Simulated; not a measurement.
This cell of CaO (rock salt) is off equilibrium:

```xyz
4
Lattice="0.0000 4.7078 4.7078 2.3539 0.0000 2.3539 2.3539 2.3539 0.0000" Properties=species:S:1:pos:R:3 pbc="T T T"
Ca     0.0000     0.0000     0.0000
Ca     2.3539     2.3539     4.7078
O      2.3301     2.3972     2.2868
O      2.3777     4.6645     4.7749
```

These are LDA (plane waves to 420 eV, PAW, scalar-relativistic) values and carry that method's errors. k mesh 6×12×12 (Γ-centred), Fermi-Dirac smearing 0.05 eV. Compression counts positive. CaO was relaxed with its symmetry unable to fall. The relaxation of CaO began in Cmce and ended in this group.

Q: What forces act on the atoms (eV/Å, Cartesian)?

A: 
```csv
atom,Fx,Fy,Fz
Ca1,0.000,0.000,0.000
Ca2,0.000,0.000,0.000
O3,0.145,-0.266,0.419
O4,-0.145,0.266,-0.419
```

Q: Give the stress tensor in GPa and the pressure.

A: 
```
   0.09     0.00    -0.15
   0.00     0.34     0.23
  -0.15     0.23     0.85
```
The pressure, a third of the trace, is 0.43 GPa.

(A displaced cell: forces are minus the slopes of the energy, force constants its curvatures, and phonons follow from these.)
